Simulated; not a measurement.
InGaN2 in space group P3m1 (No. 156; In on 1a, Ga on 1c, N on 1c, N on 1a) under volume change, the unnamed program at the LDA level (PAW), shape and atoms relaxed at each volume.

| V (Å³/atom) | E − E(relaxed) (meV/atom) | P (GPa) | gap on the k-mesh (eV) |
|---|---|---|---|
| 11.844 | 64.6 | 19.22 | 0.75 |
| 12.235 | (withheld) | (withheld) | (withheld) |
| 12.625 | (withheld) | (withheld) | (withheld) |
| 13.015 | 0.0 | 0.00 | 0.46 |
| 13.406 | 5.7 | -4.59 | 0.36 |
| 13.796 | 21.8 | -8.48 | 0.26 |
| 14.187 | 46.6 | -11.78 | 0.15 |

Problem. Fill in the missing entries.

Solution. 
- 12.235, E − E(relaxed) (meV/atom): 27.1
- 12.235, P (GPa): 11.75
- 12.235, gap on the k-mesh (eV): 0.66
- 12.625, E − E(relaxed) (meV/atom): 6.4
- 12.625, P (GPa): 5.40
- 12.625, gap on the k-mesh (eV): 0.56

Problem. What does a third-order Birch–Murnaghan fit give for V₀, B₀ and B′?

Solution. V₀ = 13.02 Å³/atom, B₀ = 165 GPa, B′ = 4.4.

Problem. How does the gap respond to pressure near equilibrium?

Solution. dE_g/d ln V ≈ -3.4 eV, so dE_g/dP = −(dE_g/d ln V)/B₀ ≈ 20 meV/GPa (for the gap sampled on this mesh).

The workflow started from a Materials Project entry (that database holds measured and hypothetical structures alike); the Crystallography Open Database copy checked does not list it. With In and Ga taken as one species the cell has the higher symmetry P6_3mc, so it may be an ordered model of a mixed-site phase. Its standing as an ambient phase is unchecked. The LDA relaxation kept the symmetry of its start; of distortions, only those at the zone centre were tested. Scalar-relativistic: spin–orbit coupling is off unless named, which matters more the heavier the elements.

Potentials: the later of the program's two PAW sets.
